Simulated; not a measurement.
input.yaml:

```yaml
crystal:
  lattice:
    - [-2.2981320341, 2.2981320341, 8.1768742784]
    - [2.2981320341, -2.2981320341, 8.1768742784]
    - [2.2981320341, 2.2981320341, -8.1768742784]
  atoms:
    - { symbol: Ra, position: [0.37, 0.37, 0.0] }
    - { symbol: Ra, position: [0.63, 0.63, 0.0] }
    - { symbol: Cd, position: [0.0, 0.0, 0.0] }
basis:
  ecutwfc: 600
  ecutrho_ratio: 5
kpoints:
  mp_grid: { grid: [6, 6, 6] }
hamiltonian:
  xc: pbesol
scf:
  occupations: { method: gaussian, width: 0.05 }
output:
  forces: true
  stress: true
  eigenvalues: true
```

The start was a prototype's sites filled with these elements, not a measured cell.

Output, machine lines left out:

```
Pseudopotentials: kind: paw
Pseudopotential: Ra, paw, valence charge 20, recommended cutoff 540 eV (normal), Ra.paw
Pseudopotential: Cd, paw, valence charge 20, recommended cutoff 420 eV (normal), Cd.paw
Crystal: 3 atoms, lattice volume = 172.742 Å³
Basis set: ecut = 600 eV, 5777 PW (Γ), FFT grids on a1+a3, a2+a3, a3, exchange–correlation on 90×90×160 points (8 copies of the dense FFT grid, shifted against one another)
Bands: 36, of which v1, the nominal top of the filled ones, is band 30 counted from 1 (29 counted from 0)
Symmetry: 16 space group operations
Space group: I4/mmm (ITA 139), of the structure as read, at distance tolerance 5.6e-5 Å
k-points: 30 of 216
Initial density: superposition of atomic densities (chi_scale 0.1, normalization cell, long waves kept (reshape's long-wave potential 0.10 eV rms))
Initial wavefunctions: pseudopotential atomic-orbital guess
Functional: x = pbesol(κ = 0.804, μ = 0.12346), c = pbesol(β = 0.046)
```

SCF trace (energy estimate counted from the last row):
| iteration | ΔE (eV) | density residual (eV) |
| --- | --- | --- |
| 1 | -4.236 | 1.87e1 |
| 2 | -0.875 | 3.74e0 |
| 3 | -0.284 | 1.30e0 |
| 4 | 2.9e-03 | 8.84e-3 |
| 5 | -2.0e-04 | 3.10e-3 |
| 6 | -4.0e-05 | 4.59e-4 |
| 7 | 8.5e-05 | 4.33e-5 |
| 8 | 0.000 | 1.03e-6 |
| 9 | 0.000 | 1.82e-7 |
| 10 | 0.000 | 1.48e-8 |

```
SCF 1 converged in 10 iterations: F = -38555.099868 eV  dr2 = 1.48e-8
SCF converged after 10 iterations
Free energy (F): -38555.099868 eV
E sigma→0 (E₀):  -38555.096162 eV
Entropy (-TS):   -0.007412 eV (-2.471 meV/atom)
Fermi energy:    7.289337 eV
--- Per-component energies (eV) ---
  E_band       = -1809.151138
  E_kinetic    = 1150.116354
  E_local      = -11380.053670  (includes V_loc(G=0)·N_el)
  E_nonlocal   = 1010.929047
  E_hartree    = 4699.739520
  E_xc         = -1359.356360
  E_vxc        = -607.002170  (∫ρ·V_xc dr)
  E_paw        = -26532.360295  (= ΣΔE_a)
  E_vpaw       = -1382.616554  (= ΣTr[D̂ρ^β])
  E_aug_tail   = 0.000458  (compensation charges beyond the density's cutoff)
  E_ewald      = -6144.885899
  E_core_change = 0.778389  (= ΣΔE_core)
  E_smearing   = -0.007412  (= −TS)
--- Forces (eV/Å), atoms counted from 1 ---
  atom   1  Ra     0.00000000     0.00000000     0.04633823
  atom   2  Ra     0.00000000     0.00000000    -0.04633823
  atom   3  Cd     0.00000000     0.00000000     0.00000000
--- Stress (GPa, compression-positive) ---
       -1.965230       0.000000       0.000000
        0.000000      -1.965230       0.000000
        0.000000       0.000000      -1.704647
  P = ⅓ Tr σ = -1.8784 GPa (-18.784 kbar)
```

In short (PBEsol): pressure -1.9 GPa, gap on the mesh zero (metallic), largest force component 0.046 eV/Å.

Absolute energies hang on the potentials; compare differences alone.

Spin–orbit coupling, which matters for such heavy elements, is left out. The k-mesh is coarse, so small energy differences aren't converged.

Of two timed runs behind this (PBEsol single point; inputs of 3 atoms), the shorter took 9.8 s of wall time and the longer 66 s, on 4 threads (processor not recorded). The program was a development build.
